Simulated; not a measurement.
With PBE in a plane-wave PAW code, LiIn in the cubic phase (Fd-3m; Li on 8a, In on 8b) relaxes to a = 6.903 Å. Against the elements it lies at -0.27 eV/atom, with no fitted shifts.

Electronic character: metallic (no gap). Gap from PBE with spin–orbit coupling: none (metallic).

An equation-of-state fit gives a bulk modulus of 33.0 GPa. The relaxed-ion elastic constants in GPa are C11 = 34.4, C12 = 32.0, C44 = 23.9. The highest mode at Γ lies at 260 cm⁻¹. Bader charges are Li +0.84, In -0.84 e.

The workflow started from a Materials Project entry (that database holds measured and hypothetical structures alike); the Crystallography Open Database files this formula in space group No. 227, but the cells were not matched. Whether it is the stable phase at ambient conditions was not checked. The cell was relaxed with PBE under the symmetry of its start; of distortions, only those at the zone centre were tested. As this level gives no gap, shear constants depend on the k-mesh and smearing (Fermi–Dirac, 0.1 eV here). As this level gives no gap, phonon frequencies hold no LO–TO term and depend on the k-mesh and smearing (Fermi–Dirac, 0.1 eV here). The references are the lowest solids computed at this level, not always the standard phases. Scalar-relativistic: spin–orbit coupling is off unless named, which matters more the heavier the elements.

Potentials: the later of the program's two PAW sets.
